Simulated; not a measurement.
A generated cell, not matched to a known phase here, of SnSe₂: P4₂/mnm (No. 136), tP6, rutile type; a = 6.483 Å, b = 6.483 Å, c = 3.971 Å, α = 90.00°, β = 90.00°, γ = 90.00°; Sn 2a (0.000, 0.000, 0.000); Se 4f (0.307, 0.307, 0.000). Method: r2SCAN (plane waves to 500 eV, PAW, scalar-relativistic). Element references, the lowest calculated here: Sn (Fd-3m), Se (P3₁21).

**Question.** Predict the formation energy of this P4₂/mnm form of SnSe2 from the elements from r2SCAN.

**Answer.** -0.22 eV/atom.

**Question.** How does this cell stand against the other phases calculated?

**Answer.** It lies 0.09 eV/atom above their hull: SnSe2 → Se + SnSe (SnSe Pnma, Se P3₁21) releases that much. A lower structure of this composition may exist. Known forms of SnSe2 include space group No. 164.

Hull of the energies calculated here, no anion corrections, zero temperature, no zero-point energy; an uncalculated phase could lie lower. Values are rounded to 0.01 eV/atom. Not shown to be the ambient phase of their composition (a lower form may be missing, and a cell relaxed within its start's symmetry can be a saddle point): SnSe2 (P4₂/mnm). Spin-orbit coupling is missing from these energies, which matters for elements this heavy. The compounds carry no spin polarisation.
